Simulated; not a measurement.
Here is the system:

KBr:
Space group Fm-3m (No. 225); a = b = c = 6.706 Å, α = β = γ = 90.00°

| atom | site | symmetry | x | y | z |
|---|---|---|---|---|---|
| K | 4a | m-3m | 0.0000 | 0.0000 | 0.0000 |
| Br | 4b | m-3m | 0.5000 | 0.5000 | 0.5000 |
(The calculation used a cell of 2 atoms; values per cell refer to that cell.)

This is the PBE-relaxed structure.

Problem. All from plane-wave PAW PBE, unless another level is named. Give the Born charges (a third of the trace).

Solution. K +1.14, Br -1.14 e.

Problem. Predict the electronic dielectric constant ε∞ (DFPT).

Solution. 2.50.

Symmetry was held in the PBE relaxation; phonons on a q-mesh show no instability. Scalar-relativistic: spin–orbit coupling is off unless named, which matters more the heavier the elements.

Potentials: the later of the program's two PAW sets.
